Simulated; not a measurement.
C in space group R-3m (No. 166; C on 6c, C on 6c, C on 6c), a nine-layer (9R) stacking polytype of diamond with fourfold-bonded carbon, not rhombohedral graphite, under volume change, plane-wave PAW r²SCAN, shape and atoms relaxed at each volume.

| V (Å³/atom) | E − E(relaxed) (meV/atom) | P (GPa) | gap on the k-mesh (eV) |
|---|---|---|---|
| 5.141 | 74.4 | 50.41 | 4.85 |
| 5.311 | 31.4 | 31.18 | 4.90 |
| 5.480 | 7.5 | 14.49 | 4.81 |
| 5.650 | 0.0 | -0.01 | 4.73 |
| 5.819 | 6.8 | -12.61 | 4.65 |
| 5.989 | 26.1 | -23.56 | 4.57 |
| 6.158 | 56.2 | -33.07 | 4.49 |

### Question
What does a third-order Birch–Murnaghan fit give for V₀, B₀ and B′?

### Answer
V₀ = 5.65 Å³/atom, B₀ = 450 GPa, B′ = 3.7.

The start of the workflow was typed in or built on a structure type; the Crystallography Open Database files this formula in space group No. 166, but the cells were not matched. It is not the phase usual at ambient conditions (space group No. 194, 227). Symmetry was held in the r²SCAN relaxation; whether a distortion lowers the energy is not shown.

Potentials: the earlier of the program's two PAW sets. The files were generated under PBE; for other functionals the program regenerates the frozen cores, and for LDA and PBEsol the local potential too.
